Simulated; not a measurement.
**Question.** Volume from PBEsol minus that from r²SCAN (% of the latter), each on its own relaxed cell (plane waves, PAW; no spin–orbit coupling, no Hubbard U), over 33 phases of the class «phosphides, arsenides and antimonides»: what sign and size do you expect?

**Answer.** Mean -1.9 %, median -1.4 %, mean absolute 1.9 %; eight in ten lie between -4.2 and -0.7 %, and 0 % are above zero.

Some cases that may be named, with their rank among the 33 from the lowest: LaSb, rock salt -5.0 % (rank 1); LaP, rock salt -4.6 % (rank 2); Ta3Sb, A15 (Cr3Si type) -1.7 % (rank 14); In2SbAs, R3m (In on 3a, In on 3a, Sb on 3a, As on 3a) -1.4 % (rank 16); Ga2AsP, R3m (Ga on 3a, Ga on 3a, P on 3a, As on 3a) -0.6 % (rank 31); GaAs, P6_3mc (Ga on 2b, As on 2b, Ga on 2a, As on 2a) -0.5 % (rank 32).

The phases are those computed here (of each formula those with measured values and the lowest at some level), not a balanced benchmark, and neither functional is the truth. Pairs that end in unlike spin orders or unlike minima (c/a over 6 % apart, 30 % for weakly bound crystals), magnets with 4f shells, solids of gases and phases set aside for tests are left out.

2 of the phases carry moments, in the orders computed and without U.

Built on a structure type that need not be the filed one of that space group: GaAs, P6_3mc (Ga on 2b, As on 2b, Ga on 2a, As on 2a). Not the usual ambient phase: GaAs, P6_3mc (Ga on 2b, As on 2b, Ga on 2a, As on 2a). Standing as an ambient phase not checked: LaSb, rock salt; LaP, rock salt; In2SbAs, R3m (In on 3a, In on 3a, Sb on 3a, As on 3a); Ta3Sb, A15 (Cr3Si type); Ga2AsP, R3m (Ga on 3a, Ga on 3a, P on 3a, As on 3a). Perhaps ordered models of mixed-site phases: In2SbAs, R3m (In on 3a, In on 3a, Sb on 3a, As on 3a); Ga2AsP, R3m (Ga on 3a, Ga on 3a, P on 3a, As on 3a). All cells were relaxed under the symmetry of their starts (and spin orders); stability against distortions was not tested throughout. Named crystals with no word on spin ran without spin polarisation. Spin–orbit coupling is left out wherever it is not named.

Potentials: the later of the program's two PAW sets.

The program is a plane-wave DFT code.
